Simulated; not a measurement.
Starting cell, YN (rock salt):

```xyz
4
Lattice="0.0000 4.8562 4.8562 2.4281 2.4281 4.8562 2.4281 2.4281 0.0000" Properties=species:S:1:pos:R:3 pbc="T T T"
Y      0.0000     0.0000     0.0000
Y      2.4281     4.8562     2.4281
N      2.4281     2.4281     2.4281
N      2.4281     4.8562     4.8562
```

The atoms are displaced by Q × the pattern below (from a DFPT mode at X = (0.5, 0.5, 0.0), largest move 1; Q in Å), at fixed cell. It is one choice among 2 degenerate patterns. (q is in reciprocal vectors of the primitive cell; the cell shown is doubled to hold the pattern.)

| atom | x | y | z |
|---|---|---|---|
| Y1 | 0.000 | 1.000 | 0.000 |
| Y2 | 0.000 | -1.000 | 0.000 |
| N3 | 0.000 | 0.458 | 0.000 |
| N4 | 0.000 | -0.458 | 0.000 |

Calculation: PBEsol (plane waves to 420 eV, PAW, scalar-relativistic). k mesh 12×12×12 (Γ-centred), Fermi-Dirac smearing 0.05 eV. Energies are smeared free energies. Stress and pressure are positive under compression. The relaxation of YN began in P3_121 and ended in this group. YN is run without spin polarisation. YN was relaxed with its symmetry unable to fall. ΔE is measured from the undisplaced structure.

```csv
Q (Å),−dE/dQ from forces (eV/Å),P (GPa),ΔE (eV/cell)
-0.100,2.448,1.50,0.1107
-0.083,1.937,___,0.0742
-0.067,1.473,___,0.0459
-0.050,1.050,0.35,___
-0.033,0.664,0.15,0.0107
-0.017,0.314,0.03,0.0026
0.000,0.000,-0.01,0.0000
0.017,-0.314,0.03,0.0026
0.033,-0.664,0.15,0.0107
0.050,-1.050,0.35,___
0.067,-1.473,___,0.0459
0.083,-1.937,___,0.0742
0.100,-2.448,1.50,0.1107
```

Q: What belongs in the gaps?

A: 
- -0.083, P (GPa): 1.02
- -0.067, P (GPa): 0.64
- -0.050, ΔE (eV/cell): 0.0249
- 0.050, ΔE (eV/cell): 0.0249
- 0.067, P (GPa): 0.64
- 0.083, P (GPa): 1.02

(For displaced atoms, the force is minus the slope of the energy, and its curvature is a force constant, which sets phonon frequencies.)
